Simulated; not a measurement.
GaN:
Space group F-43m (No. 216); a = b = c = 4.4978 Å, α = β = γ = 90.00°

```
atom  site  symmetry       x       y       z
----  ----  --------  ------  ------  ------
N       4c      -43m  0.2500  0.2500  0.2500
Ga      4a      -43m  0.0000  0.0000  0.0000
```
(The calculation used a cell of 2 atoms; values per cell refer to that cell.)

A property workflow with DFT-r²SCAN with PAW potentials, all on one shared machine, so costs are rough. They are CPU times relative to one bare SCF run on the 11×11×11 mesh.

```json
[
 {"step": "first relaxation (coarse mesh)", "k-mesh, cutoff": "9×9×9, 500 eV", "relative cost": "2"},
 {"step": "final relaxation", "k-mesh, cutoff": "11×11×11, 500 eV", "relative cost": "[?]"},
 {"step": "SCF, bands and DOS", "k-mesh, cutoff": "11×11×11, 500 eV", "relative cost": "4"},
 {"step": "effective masses", "k-mesh, cutoff": "11×11×11, 500 eV", "relative cost": "[?]"},
 {"step": "optical spectrum (independent particles)", "k-mesh, cutoff": "9×9×9, 500 eV", "relative cost": "3"},
 {"step": "elastic tensor (finite strains)", "k-mesh, cutoff": "11×11×11, 500 eV", "relative cost": "[?]"},
 {"step": "six volumes for the equation of state", "k-mesh, cutoff": "11×11×11, 500 eV", "relative cost": "6"}
]
```

Q: Estimate the withheld costs.

A: 
- effective masses, relative cost: 0.8
- elastic tensor (finite strains), relative cost: 40
- final relaxation, relative cost: 2

Two routes to the bulk modulus. The equation of state gives 196 GPa at cost 6; the elastic tensor gives K_Reuss = 197 GPa at cost 40, with the shear constants besides. The equation of state is cheaper. The moduli agree within 1 %.

Symmetry was held in the r²SCAN relaxation. Spin–orbit coupling is left out wherever it is not named.

Potentials: the later of the program's two PAW sets.
